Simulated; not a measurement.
A plane-wave DFT run (scalar-relativistic PAW potentials unless the input names others): input and command.

```yaml
crystal:
  lattice:
    - [4.0323701173, 0.0, 0.0]
    - [-2.0161850586, 3.4921349591, 0.0]
    - [0.0, 0.0, 5.2805708117]
  atoms:
    - { symbol: Bx, position: [0.6666666667, 0.3333333333, 0.4719303067] }
    - { symbol: B, position: [0.3333333333, 0.6666666667, -0.0280696933] }
    - { symbol: Te, position: [0.6666666667, 0.3333333333, 0.9030706933] }
    - { symbol: Te, position: [0.3333333333, 0.6666666667, 0.4030706933] }
basis:
  ecutwfc: 420
kpoints:
  mp_grid: { grid: [12, 12, 8] }
hamiltonian:
  xc: pbesol
scf:
  occupations: { method: gaussian, width: 0.1 }
  max_iter: 75
output:
  forces: true
  eigenvalues: true
  stress: true
```

```bash
dft run input.yaml --threads 1 --pin off --max-ram 2560MiB --backend cpu --events-out ev --progress --plain --runs-dir out
```

Question: What will the program do with this input?

Answer: The program refuses it, because of an unknown element (crystal.atoms[0].symbol: "B" → "Bx"). With the sound run's settings it is accepted.

Abridged log:
```
Error: YAML parse error: error: line 7 column 17: `Bx` is not an element symbol (H … Og, case-exact)
 --> <input>:7:17
  |
5 |     - [0.0, 0.0, 5.2805708117]
6 |   atoms:
7 |     - { symbol: Bx, position: [0.6666666667, 0.3333333333, 0.4719303067] }
  |                 ^ `Bx` is not an element symbol (H … Og, case-exact)
8 |     - { symbol: B, position: [0.3333333333, 0.6666666667, -0.0280696933] }
9 |     - { symbol: Te, position: [0.6666666667, 0.3333333333, 0.9030706933] }
  |
```